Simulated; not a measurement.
Ge:
```yaml
crystal:
  lattice:
    - [5.33773, 0.00000, 0.00000]
    - [0.00000, 5.33773, 0.00000]
    - [0.00000, 0.00000, 5.33773]
  atoms:
    - { symbol: Ge, position: [0.25000, 0.00000, 0.50000] }
    - { symbol: Ge, position: [0.75000, 0.00000, 0.50000] }
    - { symbol: Ge, position: [0.00000, 0.50000, 0.25000] }
    - { symbol: Ge, position: [0.00000, 0.50000, 0.75000] }
    - { symbol: Ge, position: [0.50000, 0.25000, 0.00000] }
    - { symbol: Ge, position: [0.50000, 0.75000, 0.00000] }
    - { symbol: Ge, position: [0.00000, 0.00000, 0.00000] }
    - { symbol: Ge, position: [0.50000, 0.50000, 0.50000] }
```

Relaxed with PBE+D3(BJ). Special points in fractions of this cell's reciprocal vectors: Γ (0.000, 0.000, 0.000); X (0.000, 0.500, 0.000); M (0.500, 0.500, 0.000); R (0.500, 0.500, 0.500).

Q: List the band energies nearest the Fermi level at these points for PBE+D3(BJ) (plane waves, PAW).

A: In eV from the Fermi level; about four levels below and three above (degenerate sets whole), none deeper than 8.9 eV; points with the same levels are listed once. The Fermi level is that of an 8×8×8 k-mesh; a 12×12×12 mesh puts it slightly higher, so whether the X level at 0.03 eV lies above or below it is not settled.

```
k                          below                          above
-  -----------------------------  -----------------------------
Γ        -0.55 -0.55 -0.55 -0.08                 2.93 2.93 2.93
X        -1.90 -1.90 -0.80 -0.80            0.03 0.03 0.66 0.66
M  -3.93 -3.93 -3.20 -0.48 -0.41            0.29 0.29 0.39 0.39
R                              –  0.19 0.19 0.19 0.19 0.19 0.19
```

Space group Pm-3n (A15 (β-W type)). The cell is a constructed one: a structure type filled with these elements; neither database checked (COD, Materials Project) lists it. It is not the phase usual at ambient conditions (space group No. 227). Symmetry was held in the PBE+D3(BJ) relaxation; whether a distortion lowers the energy is not shown. Spin–orbit coupling is left out wherever it is not named.

Potentials: the earlier of the program's two PAW sets.
